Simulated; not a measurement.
BAs (wurtzite, space group No. 186) at seven volumes, plane-wave PAW LDA, shape and atoms relaxed at each. One row is withheld.

```csv
V (Å³/atom),P (GPa),gap on the k-mesh (eV)
12.038,16.82,0.89
12.435,10.34,0.99
12.832,4.78,1.02
13.229,0.00,1.05
13.626,?,?
14.023,-7.63,1.11
14.420,-10.65,1.13
```

Question: Fit the shown pressures and predict the withheld one.

Answer: P = (3/2)B₀(x^(7/2) − x^(5/2))[1 + (3/4)(B′ − 4)(x − 1)] with x = (V₀/V)^(2/3). Least squares on the six rows gives V₀ = 13.229 Å³/atom, B₀ = 147 GPa, B′ = 4.05. At V = 13.626, x = 0.9805 and P = -4.09 GPa. The run itself gave -4.11 GPa.

Question: Do the same for the gap.

Answer: A parabola in y = ln(V/V₀) gives E_g = 1.06 + (1.2)y + (-5)y² eV; at y = 0.0296 that is 1.09 eV. The run gave 1.08 eV. The curvature rests mostly on the smallest volume: the gap drops much faster between the two smallest volumes than between the others, and one parabola doesn't follow that bend. It serves to interpolate near V₀, not to extrapolate to higher pressure.

Space group P6_3mc (wurtzite). The first step of the workflow began from a Materials Project structure, measured or hypothetical; the Crystallography Open Database copy checked does not list it. It is not the phase usual at ambient conditions (space group No. 216). Symmetry was held in the LDA relaxation; phonons on a q-mesh show no instability. Spin–orbit coupling is left out wherever it is not named.

Potentials: the later of the program's two PAW sets.
